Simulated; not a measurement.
**Is this CaZrN2 structure a true minimum?**

The cell was found from a proposed guess, not taken from experiment.

Theory: DFT PBE, scalar-relativistic, plane waves, PAW. Plane waves to 420 eV, a k mesh through Γ of 10×10×10 on the computed 8-atom cell and Gaussian smearing (0.01 eV); no spin polarisation.

The cell below (8 atoms, space group I4_1/amd (No. 141)) is relaxed within its symmetry.

```cif
data_structure
_symmetry_space_group_name_H-M 'P 1'
_symmetry_Int_Tables_number 1
_cell_length_a 5.8397
_cell_length_b 5.8397
_cell_length_c 5.8397
_cell_angle_alpha 132.513
_cell_angle_beta 132.513
_cell_angle_gamma 69.421
_cell_volume 106.16
loop_
_atom_site_label
_atom_site_type_symbol
_atom_site_fract_x
_atom_site_fract_y
_atom_site_fract_z
_atom_site_occupancy
Ca1 Ca 0.75000 0.25000 0.50000 1
Ca2 Ca 0.00000 0.00000 0.00000 1
Zr1 Zr 0.50000 0.50000 0.00000 1
Zr2 Zr 0.25000 0.75000 0.50000 1
N1 N 0.26948 0.26948 0.00000 1
N2 N 0.73052 0.73052 0.00000 1
N3 N 0.48052 0.98052 0.50000 1
N4 N 0.01948 0.51948 0.50000 1
```

For the test it was strained at random (σ = 1.5 % a component), the atoms were moved at random (σ = 0.15 Å), and all was relaxed again on a coarse 6×6×6 mesh (in the run’s order of axes) with 0.20 eV smearing, with no symmetry imposed.

Task: Is the structure stable against such a distortion?

Result: It doesn't return. The energy falls by 18 meV/atom on that mesh, the volume changes by 3.3 %, and the end has space group Fdd2 (No. 43) at a loose tolerance. Relaxed again on a 6×6×8 mesh with 0.02 eV smearing, the new structure lies 18 meV/atom below the first (mesh in the axes of the run's cell; the cell below is made exact in the group named). Space group Cc (No. 9), monoclinic, a = 6.797 Å, b = 9.475 Å, c = 4.777 Å, β = 134.5°. Around Ca lie 6 N at 2.38–2.56 Å, 8 Zr at 3.28–3.53 Å and 4 Ca at 3.37–3.39 Å; Zr has 4 N at 2.11–2.22 Å, 2 N at 2.65–2.75 Å, 8 Ca at 3.28–3.53 Å and 4 Zr at 3.36–3.39 Å; around N on its first site lie 2 Zr at 2.11–2.22 Å, 3 Ca at 2.38–2.56 Å and 1 Zr at 2.75 Å; N on its second site is surrounded by 2 Zr at 2.15–2.21 Å, 3 Ca at 2.40–2.55 Å and 1 Zr at 2.65 Å.

Space group Cc (No. 9). a = 6.797 Å, b = 9.475 Å, c = 4.777 Å, α = 90.00°, β = 134.50°, γ = 90.00°
| atom | site | symmetry | x | y | z |
| --- | --- | --- | --- | --- | --- |
| Ca | 4a | 1 | 0.8666 | 0.8749 | 0.4856 |
| Zr | 4a | 1 | 0.8468 | 0.6247 | 0.9490 |
| N | 4a | 1 | 0.9134 | 0.8557 | 0.0374 |
| N | 4a | 1 | 0.3733 | 0.8938 | 0.0280 |

Wall times with 8 atoms in the input, where recorded: PBE single point, 5.1 s; PBE cell relaxation (3 runs), 60 s to 3.9 min each. They ran on one thread of Intel Xeon 6975P-C (Granite Rapids). Launch command: `dft run input.yaml --threads 1 --pin off --max-ram 2560MiB --backend cpu --events-out ev --progress --plain --runs-dir out`. The times give a sense of scale, and aren't a controlled comparison. The hosts were shared, so the times are rough. The program was a development build.
